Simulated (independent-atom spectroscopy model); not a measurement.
**Angle-resolved photoemission from 2.1 nm TiN on InP**

Simulated: angle-resolved photoelectron peak ratio of a uniform film on a substrate, with effective attenuation lengths from TPP-2M inelastic mean free paths (nominal band gaps) corrected for elastic scattering by the single-scattering albedo, Dirac-Hartree-Slater cross sections, magic-angle geometry in the dipole approximation. Angles are from the surface normal. Film TiN (5.2 g/cm³) on InP (4.81 g/cm³), photon energy 1486.7 eV, peaks Ti 2p3/2 (film) and In 3d5/2 (substrate).

Attenuation lengths: 1.65 nm for the film peak in the film, 1.66 nm for the substrate peak in the film and 1.98 nm in the substrate.

The ratio is R = R∞·[1 − exp(−d/(L_f cos θ))]/exp(−d/(L_s cos θ)), with L_f and L_s the first two lengths and R∞ = 0.8242 the ratio of the bulk signals, which holds the third.

```
emission angle (°)  film/substrate ratio
                 0                  2.10
                10                  2.16
                20                  2.35
                30                  2.74
                40                  3.48
                45                  4.12
                50                  5.08
                55                  6.66
```
